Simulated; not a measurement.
SrCeN2:
```yaml
crystal:
  lattice:
    - [1.80809, 1.04390, 5.92016]
    - [-1.80809, 1.04390, 5.92016]
    - [0.00000, -2.08781, 5.92016]
  atoms:
    - { symbol: N, position: [0.23540, 0.23540, 0.23540] }
    - { symbol: N, position: [0.76460, 0.76460, 0.76460] }
    - { symbol: Ce, position: [0.50000, 0.50000, 0.50000] }
    - { symbol: Sr, position: [0.00000, 0.00000, 0.00000] }
```

Relaxed with PBEsol. Special points in fractions of this cell's reciprocal vectors: Γ (0.000, 0.000, 0.000); T (0.500, 0.500, 0.500); H2 (0.813, 0.187, 0.500); H0 (0.500, -0.187, 0.187); L (0.500, 0.000, 0.000); S0 (0.344, -0.344, 0.000); S2 (0.656, 0.000, 0.344); F (0.500, 0.000, 0.500).

Problem. List the band energies nearest the valence-band maximum at these points for PBEsol with spin–orbit coupling (plane waves, PAW).

Solution. In eV from the valence-band maximum; about four levels below and three above (degenerate sets whole), none deeper than 8.9 eV; points with the same levels are listed once.

```json
[
 {"k": "Γ", "below": "-0.53 -0.53 -0.52 -0.52", "above": "1.18 1.18 1.58 1.58 1.58 1.58"},
 {"k": "T", "below": "-0.88 -0.88 -0.87 -0.87", "above": "1.04 1.04 1.49 1.49"},
 {"k": "H2", "below": "-0.90 -0.90 -0.28 -0.28", "above": "1.33 1.33 1.35 1.35"},
 {"k": "L", "below": "-0.73 -0.73 -0.49 -0.49", "above": "1.22 1.22 1.35 1.35"},
 {"k": "S0", "below": "-0.90 -0.90 -0.23 -0.23", "above": "1.33 1.33 1.36 1.36"},
 {"k": "F", "below": "-0.25 -0.25 0.00 0.00", "above": "0.93 0.93 1.30 1.30"}
]
```

Space group R-3m. The workflow started from an entry of the Crystallography Open Database (COD). Whether it is the stable phase at ambient conditions was not checked. The PBEsol relaxation kept the symmetry of its start; its stability against distortions is not shown here. The workflow began spin-polarised and lost its moments. The 4f shell is in the valence. No Hubbard U is applied.

Potentials: the later of the program's two PAW sets.
